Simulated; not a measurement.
In plane-wave PAW PBE, Li6SI2O in the cubic phase (Fm-3m; Li on 24e, I on 8c, S on 4a, O on 4b) relaxes to a = 8.850 Å. S has 6 nearest neighbours from 2.44 Å (octahedral); O has 6 nearest neighbours from 1.99 Å (octahedral). Its formation energy from the elements is -1.39 eV/atom, with no fitted shifts.

It is gapped at this level: 3.57 eV (direct). The valence maximum lies at X and the conduction minimum at X (3 equivalent valleys). Gap from PBE with spin–orbit coupling: 3.50 eV. Electrons at the band edge weigh 0.18, 0.59, 0.59 mₑ (principal values).

An equation-of-state fit gives a bulk modulus of 352 kbar.

The start of the workflow was typed in or built on a structure type; neither database checked (COD, Materials Project) lists it. Its standing as an ambient phase is unchecked. The PBE relaxation kept the symmetry of its start; whether a distortion lowers the energy is not shown. The volume moved by 23 % from the start of the relaxation. The references are the lowest solids computed at this level, not always the standard phases (solids in place of the gases). Spin–orbit coupling is left out wherever it is not named.

Potentials: the later of the program's two PAW sets.
